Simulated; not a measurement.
Relaxed Ca(MgBi)2 (space group P-3m1):

```xyz
5
Lattice="4.7347 0.0000 0.0000 -2.3673 4.1003 0.0000 0.0000 0.0000 7.5977" Properties=species:S:1:pos:R:3 pbc="T T T"
Ca     0.0000     0.0000     0.0000
Mg     2.3673     1.3668     2.8194
Mg     0.0000     2.7336     4.7783
Bi     0.0000     2.7336     1.8015
Bi     2.3673     1.3668     5.7962
```

All values below come from PBEsol (plane waves to 420 eV, PAW, scalar-relativistic). k mesh 9×9×5 (Γ-centred), Fermi-Dirac smearing 0.05 eV. Ca(MgBi)2 was relaxed with its symmetry unable to fall. Spin-orbit coupling is left out, though Bi is heavy.

One atom of the cell was then moved (with its periodic images), all else fixed, and the forces (eV/Å) came out as:

```tsv
atom	Fx	Fy	Fz
Ca1	0.000	0.000	-0.981
Mg2	0.000	0.000	0.342
Mg3	0.000	0.000	0.295
Bi4	0.000	0.000	0.196
Bi5	0.000	0.000	0.147
```

Problem. Which atom was moved, and by which vector (Å)?

Solution. Ca1, by (0.00, 0.00, 0.26), 0.26 Å in all.

(A displaced cell: forces are minus the slopes of the energy, force constants its curvatures, and phonons follow from these.)
